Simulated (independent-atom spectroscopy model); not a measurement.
# X-ray reflectivity of IrO₂ / VO₂ / CuO / GaN

Model calculation of the specular X-ray reflectivity by Parratt recursion with Névot-Croce roughness and Henke factors; no beam divergence or background; θ is the grazing angle of incidence, not 2θ. Photon energy 10000 eV; layers from the top.

```
layer  density (g/cm³)  thickness (nm)  roughness of its top (nm)
 IrO₂            11.14            4.08                       0.27
  VO₂             3.91            3.77                       0.75
  CuO             5.93            5.59                       0.36
  GaN             6.15       substrate                       0.55
```

(θ (°), log₁₀ R): (0.100, -0.02), (0.150, -0.03), (0.200, -0.05), (0.250, -0.10), (0.300, -0.58), (0.350, -0.83), (0.400, -0.97), (0.450, -1.06), (0.500, -1.19), (0.550, -1.39), (0.600, -1.65), (0.650, -1.96), (0.700, -2.28), (0.750, -2.59), (0.800, -2.89), (0.850, -3.09), (0.900, -3.13), (0.950, -3.12), (1.000, -3.17), (1.050, -3.30), (1.100, -3.46), (1.150, -3.54), (1.200, -3.52), (1.250, -3.48), (1.300, -3.48), (1.350, -3.53), (1.400, -3.61), (1.450, -3.72), (1.500, -3.87), (1.550, -4.06), (1.600, -4.26), (1.650, -4.37), (1.700, -4.36), (1.750, -4.32), (1.800, -4.31), (1.850, -4.37), (1.900, -4.46), (1.950, -4.58), (2.000, -4.71), (2.050, -4.80)

The reflectivity stays below one half from 0.3° on. Away from its ends the grid shows 2 minima deeper than 0.02 in log₁₀ R, and log₁₀ R is -4.8 at 2.05°.
